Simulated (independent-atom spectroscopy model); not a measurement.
# X-ray reflectivity of Ni / CoSi₂ / TiN / SrTiO₃

Calculated: specular X-ray reflectivity by Parratt recursion with Névot-Croce roughness and Henke factors; no beam divergence or background; θ is the grazing angle of incidence, not 2θ. Photon energy 8047.8 eV; layers from the top.

| layer | density (g/cm³) | thickness (nm) | roughness of its top (nm) |
| --- | --- | --- | --- |
| Ni | 8.65 | 2.16 | 0.49 |
| CoSi₂ | 4.58 | 4.44 | 0.33 |
| TiN | 4.97 | 9.74 | 0.33 |
| SrTiO₃ | 5.12 | substrate | 0.99 |

```
θ (°)  log₁₀ R
  0.1    -0.01
 0.15    -0.02
  0.2    -0.03
 0.25    -0.05
  0.3    -0.13
 0.35    -0.76
  0.4    -1.11
 0.45    -1.32
  0.5    -1.44
 0.55    -1.56
  0.6    -1.68
 0.65    -1.79
  0.7    -1.91
 0.75    -2.02
  0.8    -2.14
 0.85    -2.27
  0.9    -2.40
 0.95    -2.52
    1    -2.63
 1.05    -2.74
  1.1    -2.84
 1.15    -2.94
  1.2    -3.04
 1.25    -3.13
  1.3    -3.23
 1.35    -3.33
  1.4    -3.45
 1.45    -3.58
  1.5    -3.72
 1.55    -3.88
  1.6    -4.06
 1.65    -4.25
  1.7    -4.46
 1.75    -4.68
  1.8    -4.89
 1.85    -5.10
  1.9    -5.29
 1.95    -5.46
    2    -5.63
 2.05    -5.81
  2.1    -5.99
 2.15    -6.11
  2.2    -6.11
 2.25    -5.97
  2.3    -5.81
 2.35    -5.67
  2.4    -5.56
 2.45    -5.49
  2.5    -5.44
 2.55    -5.42
  2.6    -5.43
 2.65    -5.45
  2.7    -5.50
 2.75    -5.55
  2.8    -5.62
 2.85    -5.70
  2.9    -5.78
 2.95    -5.85
    3    -5.93
 3.05    -5.99
```

The reflectivity stays below one half from 0.35° on. Away from its ends the grid shows 1 minimum deeper than 0.02 in log₁₀ R, and log₁₀ R is -6.0 at 3.05°.
